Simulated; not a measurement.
PbS (rock salt)

```
PbS
1.0
    0.00000     6.00918     6.00918
    3.00459     0.00000     3.00459
    3.00459     3.00459     0.00000
Pb S
2 2
Direct
  0.00000   0.00000   0.00000
  0.50000   0.00000   0.00000
  0.25000   0.50000   0.50000
  0.75000   0.50000   0.50000
```

The atoms are displaced by Q × the pattern below (from a DFPT mode at L = (0.5, 0.0, 0.0), largest move 1; Q in Å), at fixed cell. (q is in reciprocal vectors of the primitive cell; the cell shown is doubled to hold the pattern.)

```csv
atom,x,y,z
Pb1,0.577,-0.577,-0.577
Pb2,-0.577,0.577,0.577
```

Atoms not listed stay in place.

These are PBE (plane waves to 420 eV, PAW, scalar-relativistic) values and carry that method's errors. k mesh 5×10×10 (Γ-centred), Fermi-Dirac smearing 0.05 eV. E stands for the smeared free energy. PbS was relaxed with its symmetry unable to fall. Spin-orbit coupling is left out, though Pb is heavy. The relaxation of PbS began in P3_121 and ended in this group. The zero of ΔE is the undisplaced structure.

```tsv
Q (Å)	ΔE (meV/cell)
-0.180	259.1
-0.150	180.3
-0.120	withheld
-0.090	65.1
-0.060	29.0
-0.030	7.2
0.000	0.0
0.030	7.2
0.060	29.0
0.090	65.1
0.120	withheld
0.150	180.3
0.180	259.1
```

Question: Fit an even polynomial form (powers 2, 4) to the given rows and predict ΔE at Q = -0.120.

Answer: Least squares on the 11 given rows: ΔE = (8052)·Q² + (-1689)·Q⁴, in meV/cell with Q in Å; root-mean-square residual 0.03 meV/cell. At -0.120 the fit gives 115.6 meV/cell; the calculation gives 115.6 meV/cell, the same to the digits shown. The quadratic term alone would give 115.9 meV/cell.

(A displaced cell: forces are minus the slopes of the energy, force constants its curvatures, and phonons follow from these.)
